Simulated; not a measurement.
A: AgCl (rock salt), a = 5.447 Å, b = 5.447 Å, c = 5.447 Å, α = 90.00°, β = 90.00°, γ = 90.00°
B: hypothetical VN (zinc blende), a = b = c = 4.383 Å, α = β = γ = 90.00°
C: hypothetical TlBr (zinc blende), a = b = c = 7.3122 Å, α = β = γ = 90.00°

Scan: energy over volume and axial ratio (atoms clamped). All come from one method, each on a k mesh of its own. All were relaxed with their symmetry unable to fall. Spin-orbit coupling is left out. TlBr was placed on the zincblende prototype; in this space group it isn't among the measured cells at hand, so it is a hypothetical phase, unless it forms under other conditions; the measured ambient cells at hand have space group No. 221. VN is run without spin polarisation. VN was placed on the zincblende prototype; in this space group it isn't among the measured cells at hand, so it is a hypothetical phase, unless it forms under other conditions; the measured ambient cells at hand have space group No. 225.

Q: Order them by shear modulus C′ = (C11 − C12)/2 (fitted) (highest first) at the level PBEsol (plane waves to 420 eV, PAW, scalar-relativistic).

A: B (60 GPa), A (15 GPa), C (0 GPa)

(Under strain, the slope of the energy per volume gives the stress and its curvature an elastic modulus.)
